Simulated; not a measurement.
SiO$_{2}$ (space group C222_1)

```yaml
crystal:
  lattice:
    - [2.45001, -4.40186, 0.00000]
    - [2.45001, 4.40186, 0.00000]
    - [0.00000, 0.00000, 8.13735]
  atoms:
    - { symbol: Si, position: [0.43271, 0.76033, 0.06279] }
    - { symbol: Si, position: [0.56729, 0.23967, 0.56279] }
    - { symbol: Si, position: [0.76033, 0.43271, 0.93721] }
    - { symbol: Si, position: [0.23967, 0.56729, 0.43721] }
    - { symbol: O, position: [0.12862, 0.56763, 0.94828] }
    - { symbol: O, position: [0.87138, 0.43237, 0.44828] }
    - { symbol: O, position: [0.56763, 0.12862, 0.05172] }
    - { symbol: O, position: [0.43237, 0.87138, 0.55172] }
    - { symbol: O, position: [0.65411, 0.34589, 0.75000] }
    - { symbol: O, position: [0.34589, 0.65411, 0.25000] }
    - { symbol: O, position: [0.30286, 0.30286, 0.50000] }
    - { symbol: O, position: [0.69714, 0.69714, 0.00000] }
```

The atoms are displaced by Q × the pattern below (from a DFPT mode at Γ, largest move 1; Q in Å), at fixed cell.

```json
[
 {"atom": "Si1", "x": "-0.311", "y": "-0.260", "z": "-0.173"},
 {"atom": "Si2", "x": "0.311", "y": "0.260", "z": "-0.173"},
 {"atom": "Si3", "x": "-0.311", "y": "0.260", "z": "0.173"},
 {"atom": "Si4", "x": "0.311", "y": "-0.260", "z": "0.173"},
 {"atom": "O5", "x": "-0.025", "y": "0.482", "z": "0.077"},
 {"atom": "O6", "x": "0.025", "y": "-0.482", "z": "0.077"},
 {"atom": "O7", "x": "-0.025", "y": "-0.482", "z": "-0.077"},
 {"atom": "O8", "x": "0.025", "y": "0.482", "z": "-0.077"},
 {"atom": "O9", "x": "0.000", "y": "-0.453", "z": "0.000"},
 {"atom": "O10", "x": "0.000", "y": "0.453", "z": "0.000"},
 {"atom": "O11", "x": "-1.000", "y": "0.000", "z": "0.000"},
 {"atom": "O12", "x": "1.000", "y": "0.000", "z": "0.000"}
]
```

All values below come from LDA (plane waves to 420 eV, PAW, scalar-relativistic). k mesh 6×6×4 (Γ-centred), Fermi-Dirac smearing 0.05 eV. SiO2 was relaxed with its symmetry unable to fall. This is one of several known forms of SiO2; the measured ambient cells at hand have space group No. 92 or 136 or 152 or 180.

At one point of the scan the forces (eV/Å) are:

| atom | Fx | Fy | Fz |
|---|---|---|---|
| Si1 | -0.511 | -0.507 | -0.297 |
| Si2 | 0.511 | 0.507 | -0.297 |
| Si3 | -0.511 | 0.507 | 0.297 |
| Si4 | 0.511 | -0.507 | 0.297 |
| O5 | -0.014 | 0.469 | 0.080 |
| O6 | 0.014 | -0.469 | 0.080 |
| O7 | -0.014 | -0.469 | -0.080 |
| O8 | 0.014 | 0.469 | -0.080 |
| O9 | 0.000 | -0.442 | 0.000 |
| O10 | 0.000 | 0.442 | 0.000 |
| O11 | -0.908 | 0.000 | 0.000 |
| O12 | 0.908 | 0.000 | 0.000 |

**Question.** Which point is it?
(A) Q = -0.067 Å
(B) Q = -0.050 Å
(C) Q = -0.083 Å
(D) Q = -0.017 Å

**Answer.** C, Q = -0.083 Å

(A displaced cell: forces are minus the slopes of the energy, force constants its curvatures, and phonons follow from these.)
